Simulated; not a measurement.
BN in space group P6_3/mmc (No. 194; B on 2b, N on 2c) at seven volumes, r²SCAN+D4 in a plane-wave PAW code, shape and atoms relaxed at each. One row is withheld.

```
V (Å³/atom)  P (GPa)
-----------  -------
8.190           4.70
8.460              ?
8.730           1.12
9.000           0.00
9.270          -0.77
9.540          -1.29
9.810          -1.60
```

Q: Fit the shown pressures and predict the withheld one.

A: P = (3/2)B₀(x^(7/2) − x^(5/2))[1 + (3/4)(B′ − 4)(x − 1)] with x = (V₀/V)^(2/3). Least squares on the six rows gives V₀ = 9.002 Å³/atom, B₀ = 30.9 GPa, B′ = 10.80. At V = 8.460, x = 1.0423 and P = 2.64 GPa. The run itself gave 2.63 GPa.

The workflow started from a made-up orthorhombic cell, which relaxed into flat hexagonal layers. B lies over B and N over ring centres, unlike usual hexagonal BN, where B lies over N. The stability of this stacking against distortions is not shown here. The volume moved by 53 % from the start of the relaxation.

Potentials: the later of the program's two PAW sets.
